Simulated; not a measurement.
Relaxed candidate structures of GeSe:

A. Imm2 (No. 44), oI8; a = 3.948 Å, b = 11.984 Å, c = 4.270 Å, α = β = γ = 90.00°; Ge 4d (0.000, 0.143, 0.851); Se 4d (0.500, 0.147, 0.265)

B. Pnma (No. 62), oP8; a = 10.961 Å, b = 3.876 Å, c = 4.432 Å, α = 90.00°, β = 90.00°, γ = 90.00°; Ge 4c (0.123, 0.250, 0.114); Se 4c (0.355, 0.250, 0.002)

C. Ama2 (No. 40), oS8; a = 3.9532 Å, b = 11.1828 Å, c = 4.3004 Å, α = β = γ = 90.00°; Ge 4b (0.250, 0.132, 0.019); Se 4b (0.250, 0.358, 0.112)

D. Pmn2₁ (No. 31), oP4; a = 3.9276 Å, b = 5.7734 Å, c = 4.2633 Å, α = β = γ = 90.00°; Ge 2a (0.000, 0.268, 0.397); Se 2a (0.000, 0.738, 0.488)

Question: Order them by energy per atom (lowest first) at the level PBE-D3(BJ) (plane waves to 420 eV, PAW, scalar-relativistic).

Answer: B (reference, the lowest of the structures calculated here), D (+0.009 eV/atom), C (+0.016 eV/atom), A (+0.05 eV/atom)

Each run could gain symmetry but not lose that of its start, so entries can be saddle points. B is the GeS type, which GeSe takes at ambient conditions. A, C and D are hypothetical cells, relaxed from restackings of its layers. Static energies at zero pressure. No spin polarisation in the result.
